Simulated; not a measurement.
CdI2:
```
CELL_PARAMETERS angstrom
      4.16333     0.00000     0.00000
     -2.08166     3.60555     0.00000
      0.00000     0.00000    13.31439
ATOMIC_POSITIONS crystal
  Cd 0.33333 0.66667 0.49996
  Cd 0.66667 0.33333 0.99996
  I  0.00000 0.00000 0.62707
  I  0.00000 0.00000 0.12707
  I  0.66667 0.33333 0.37298
  I  0.33333 0.66667 0.87298
```

Relaxed with LDA.

Q: Map the valence electron density (e/Å³), cut off at 1 on the plane through (0.333, 0.667, 0.500) spanned by u = [0, 0, 1] and v = [1, -1, 0] in lattice vectors, from DFT-LDA with PAW potentials.

A: x is the fraction of u, y of v (the angle between them is 90°; rows are the nearest grid lines); atoms in the plane: Cd at (0.00, 0.00), Cd at (0.50, 0.33), I at (0.13, 0.67), I at (0.63, 0.67), I at (0.87, 0.33), I at (0.37, 0.00).
```
|9995100000027999996200000000000000015999|
|9993100000025999995200000000000000013999|
|9992100000014999984100000000000000012999|
|5422221100001356532100111110000000001245|
|2223333210001233321001233321000000000112|
|0136999631000000000012599963100000000000|
|0148999941000000000014899994100000000000|
|0259999972000000000025999997200000000000|
|0259999972000000000025999997200000000000|
|0259999952000000000025999995200000000000|
|0125999631000000000013699963100000000000|
|0123565310000000000012466531000011111000|
|0001111100000000012442222110000135653210|
|0000000000000000014994211000001369995210|
|0000000000000000139999310000002599999520|
|0000000000000000159999510000002799999620|
|0000000000000000159999510000002799999620|
|0000000000000000129999210000001499998410|
|0000000000000001124994100000001369996310|
|2110000000001233332211000000000123333222|
|5421000000001356642100000000000011222245|
|9992100000014999984100000000000000012999|
|9993100000025999995200000000000000013999|
|9995100000027999996200000000000000015999|
```
Scale: ten equal steps from 0.007 (start of '0') to 1.00 (end of '9'), in the order '0123456789'; x runs from 0.000 to 1.00, y from 0.000 (bottom) to 1.00 (top).

The density is the valence pseudo-density with augmentation charge, so density and ELF within about 1 Å of a nucleus are not all-electron values.

Space group P6_3mc. The first step of the workflow began from a Materials Project structure, measured or hypothetical; the Crystallography Open Database files this formula in space group No. 186, but the cells were not matched. Whether it is the stable phase at ambient conditions was not checked. The LDA relaxation kept the symmetry of its start; its stability against distortions is not shown here. A crystal of weakly bound layers computed without a dispersion correction: the cell and the soft elastic constants depend strongly on that. Scalar-relativistic: spin–orbit coupling is off unless named, which matters more the heavier the elements.

Potentials: the later of the program's two PAW sets.
